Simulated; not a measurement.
## LaZn: stiffness from a series of strains

```xyz
2
Lattice="3.7500 0.0000 0.0000 0.0000 3.7500 0.0000 0.0000 0.0000 3.7500" Properties=species:S:1:pos:R:3 pbc="T T T"
La    1.8750    1.8750    1.8750
Zn    0.0000    0.0000    0.0000
```

Atom numbers follow the list: La1, Zn2.

The geometry is COD entry 9008827, unchecked; take it as a test cell.

Spin–orbit coupling is left out, though it moves levels of the heavy atoms by tenths of an eV or more.

Method: DFT, LDA, all-electron LAPW, scalar-relativistic.

Sampling and basis: a Γ-centred 9×9×9 k mesh, Fermi–Dirac smearing of 0.05 eV, basis error target 1 meV/atom, no spin polarisation.

The strain is applied along the Cartesian axes of the cell as listed (γ is the engineering shear, twice εxy = εyz = εzx). Fractional coordinates are held (clamped ions).

σ is the change of stress from the unstrained cell, whose pressure is -4.02 GPa (positive in compression); in σ tension is positive, so slopes are stress–strain coefficients at that pressure. In a metal the k mesh adds noise.

Only quantities that a quadratic follows smoothly over the whole series are listed; rougher ones are left out.

```
      γ  σxy (GPa)
-0.0200      -0.62
 0.0000       0.00
 0.0100       0.28
 0.0200       0.55
```

Q: Fit the series and read off the stiffness at zero strain.

A: Least-squares fits y = p0 + p1 x + p2 x² to the rows give σxy (GPa): p1 = 29.2, p2 = -84. So C44 (clamped ions) = 29 GPa.

Q: One run, at γ = -0.0100, is withheld. Predict its row.

A: The fits give -0.30; the run gave -0.30.

Timing: 5 timed runs behind this (inputs of 2 atoms) took 11 to 22 s of wall time each (median 12 s), on one thread of Arm Neoverse V1 or Intel Xeon 6975P-C (Granite Rapids). Launch command: `dft run input.yaml --threads 1 --pin off --max-ram 3072MiB --backend cpu --events-out ev --progress --plain --runs-dir out`. The hosts were shared, and the program was a development build.
